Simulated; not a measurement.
According to the unnamed program at the LDA level (PAW), GaSe in the trigonal phase (R3m; Ga on 3a, Ga on 3a, Se on 3a, Se on 3a) relaxes to a = 3.715 Å, c = 23.451 Å. Ga on 3a has 3 nearest neighbours from 2.44 Å (trigonal pyramidal); Ga on 3a has 3 nearest neighbours from 2.44 Å (trigonal pyramidal); Se on 3a has 3 nearest neighbours from 2.44 Å (trigonal pyramidal); Se on 3a has 3 nearest neighbours from 2.44 Å (trigonal pyramidal). Its formation energy from the elements is -0.55 eV/atom, with no fitted shifts.

It is gapped at this level: 0.78 eV (direct). The valence maximum lies at T and the conduction minimum at T. HSE06 on the same cell gives 1.73 eV. Gap from LDA with spin–orbit coupling: 0.75 eV. The electron mass is 0.083, 0.11, 0.11 mₑ (principal values). The hole mass is 0.070, 1.4, 1.4 mₑ (principal values).

Perturbation theory gives ε∞ = 8.68 (xx = yy), 7.56 (zz). Born charges are Ga +1.75 to +1.77, Se -1.78 to -1.74 e. Bader charges are Ga +0.62, Se -0.62 e.

The workflow started from a Materials Project entry (that database holds measured and hypothetical structures alike); the Crystallography Open Database copy checked does not list it. It is not the phase usual at ambient conditions (space group No. 194). Symmetry was held in the LDA relaxation; whether a distortion lowers the energy is not shown. A crystal of weakly bound layers computed without a dispersion correction: the cell and the soft elastic constants depend strongly on that. The references are the lowest solids computed at this level, not always the standard phases. Scalar-relativistic: spin–orbit coupling is off unless named, which matters more the heavier the elements.

Potentials: the later of the program's two PAW sets.
